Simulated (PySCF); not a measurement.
**C3HBr2Cl (SMILES ClC=C=C(Br)Br): properties at several levels of theory**

```csv
quantity,value,level,conditions
dipole moment,1.27 D,"HF/def2-TZVP, PySCF",[1]
dipole moment,0.96 D,"PBE/def2-TZVP, PySCF",[1]
highest occupied level,-10.14 eV,"HF/def2-TZVP, PySCF",[1]
highest occupied level,-6.46 eV,"PBE/def2-TZVP, PySCF",[1]
mean static polarisability,91.2 bohr³,"HF/def2-TZVP, PySCF",[1]
mean static polarisability,98.6 bohr³,"PBE/def2-TZVP, PySCF",[1]
orbital gap,12.32 eV,"HF/def2-TZVP, PySCF",[1]
orbital gap,3.95 eV,"PBE/def2-TZVP, PySCF",[1]
```

[1] gas phase, geometry PBE0-D3(BJ)/def2-SVP.

Read each number with its level of theory.
